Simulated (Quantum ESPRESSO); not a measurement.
Field gradients of YPO$_{4}$ from a PBE PAW density (pw.x of a modified build of Quantum ESPRESSO, JTH datasets) with the all-electron reconstruction of Petrilli and co-workers. The input of pw.x:

```
&CONTROL
  calculation = 'scf'
  prefix = 'x'
  pseudo_dir = './pseudo'
  outdir = './out'
  tprnfor = .true.
/
&SYSTEM
  ibrav = 0
  nat = 12
  ntyp = 3
  ecutwfc = 45
  ecutrho = 180
  occupations = 'fixed'
  nbnd = 44
/
&ELECTRONS
  conv_thr = 1e-11
/
ATOMIC_SPECIES
Y 88.906 Y.GGA_PBE-JTH.UPF
P 30.974 P.GGA_PBE-JTH.UPF
O 15.999 O.GGA_PBE-JTH.UPF
CELL_PARAMETERS angstrom
   -3.447350000000     3.447350000000     3.013800000000
    3.447350000000    -3.447350000000     3.013800000000
    3.447350000000     3.447350000000    -3.013800000000
ATOMIC_POSITIONS crystal
Y      0.750000000000     0.250000000000     0.500000000000
Y     -0.000000000000     0.000000000000    -0.000000000000
P      0.500000000000     0.500000000000    -0.000000000000
P      0.250000000000     0.750000000000     0.500000000000
O      0.163369140300     0.339238451700     0.824130688600
O      0.089238451700     0.765107763100     0.675869311400
O      0.515107763100     0.339238451700     0.175869311400
O      0.089238451700     0.413369140300     0.324130688600
O      0.586630859700     0.910761548300     0.675869311400
O      0.660761548300     0.836630859700     0.175869311400
O      0.234892236900     0.910761548300     0.324130688600
O      0.660761548300     0.484892236900     0.824130688600
K_POINTS automatic
5 5 5 0 0 0
```
The cell was made here from an entry of the Crystallography Open Database (unchecked): atoms relaxed with PBE in the measured cell (PBE without dispersion, pw.x of Quantum ESPRESSO, symmetry kept).  Stability against distortions was not tested. The run has no spin polarisation.

Vzz is the sum of three terms, each taken along its main axis: the smooth valence density, the ions (nucleus and frozen core) with the augmentation charges of all other spheres, and the all-electron minus smooth density in the atom's own sphere. The split hangs on the datasets.  Cores are frozen. Against all-electron runs on small test molecules, this scheme's |Vzz| missed by −2 to +6 % on O. Y, P had no test against all-electron runs.

| site | smooth valence density | ions and other spheres | own sphere | Vzz (a.u.) |
|---|---|---|---|---|
| Y (atoms 1, 2) | -0.090 | 0.090 | … | … |
| P (atoms 3, 4) | -0.278 | 0.262 | … | … |
| O (atoms 5, 6, 7, 8, 9, 10, …) | -0.265 | 0.510 | … | … |

### Question
What belongs in the gaps?

### Answer

- Y (atoms 1, 2), own sphere: -0.241
- Y (atoms 1, 2), Vzz (a.u.): -0.241
- P (atoms 3, 4), own sphere: -0.076
- P (atoms 3, 4), Vzz (a.u.): -0.091
- O (atoms 5, 6, 7, 8, 9, 10, …), own sphere: 0.694
- O (atoms 5, 6, 7, 8, 9, 10, …), Vzz (a.u.): 0.940
